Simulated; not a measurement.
Y$_{2}$CS$_{2}$:
```xyz
5
Lattice="3.8819 0.0000 0.0000 -1.9410 3.3618 0.0000 0.0000 0.0000 38.0000" Properties=species:S:1:pos:R:3 pbc="T T F"
S      0.0000     2.2412    16.1964
Y      1.9410     1.1206    17.5647
C      0.0000     0.0000    19.0000
Y      0.0000     2.2412    20.4353
S      1.9410     1.1206    21.8036
```
The layer is periodic in x and y and isolated along z.

In-plane strain on the r²SCAN+D4-relaxed layer, atoms relaxed; r²SCAN+D4 in a plane-wave PAW code. Strained cells keep their symmetry and size, so buckling under compression is not allowed; words on stability below refer to the unstrained layer.

```tsv
strain x / y (%)	ΔE (meV/atom)	tension xx (N/m)	tension yy (N/m)	thickness (Å)	work function (eV)
-4 / -4	17.1	-2.71	-2.71	6.00	7.13
-2 / -2	4.5	-1.33	-1.33	5.80	7.01
-1 / 0	0.4	-0.49	-0.25	5.65	6.92
0 / 0	0.0	0.00	0.00	5.61	6.89
1 / 0	0.5	0.57	0.27	5.57	6.86
2 / 2	5.6	1.70	1.70	5.44	6.77
4 / 4	21.7	3.07	3.07	5.27	6.62
```

Space group P-3m1 (M2XT2 MXene (fcc sites)-type). The layer was typed in or built on a layer type; whether it exists free-standing was not checked. The r²SCAN+D4 relaxation kept the symmetry of its start; its stability against distortions is not shown here. The run is not spin-polarised.

Potentials: the later of the program's two PAW sets.
